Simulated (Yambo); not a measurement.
Yambo run on Sr2TiO4 (space group I4/mmm, No. 139). The wavefunctions are LDA (pw.x of Quantum ESPRESSO, ONCV potentials, without SOC) ones on a 4×4×4 mesh (28 occupied bands); a = b = c = 6.873 Å, α = β = 147.07°, γ = 47.26°.

Yambo input:

```
rim_cut
HF_and_locXC
RandQpts= 1000000
RandGvec= 1 Ry
EXXRLvcs= 84 Ry
VXCRLvcs= 336 Ry
% QPkrange
 1 | 1 | 28 | 29 |
 3 | 3 | 28 | 29 |
 6 | 6 | 28 | 29 |
 8 | 8 | 28 | 29 |
 13 | 13 | 28 | 29 |
%
```

k points by index: 1 = Γ, 3 = X, 6 = N, 8 = P, 13 = Z.

Table of the .hf output:

```
#    K-point    Band    Eo [eV]    Ehf [eV]    Vxc [eV]    Vnlxc [eV]
#
    1    28    -0.165623    -5.252441    -19.56194    -24.64875
    1    29    1.957961    9.456429    -18.93341    -11.43494
    3    28    0.000000    -5.148376    -19.18179    -24.33017
    3    29    4.157688    11.93541    -20.42813    -12.65040
    6    28    -0.298983    -5.363960    -18.61469    -23.67967
    6    29    3.165081    10.58866    -20.17943    -12.75586
    8    28    -0.205406    -5.310004    -19.79455    -24.89915
    8    29    4.225073    12.18984    -20.59788    -12.63311
    13    28    -0.275837    -5.336994    -19.58043    -24.64159
    13    29    1.964957    9.480209    -18.96955    -11.45430
```
Exchange alone, without screening.

Geometry of the Materials Project entry, not relaxed at this level.
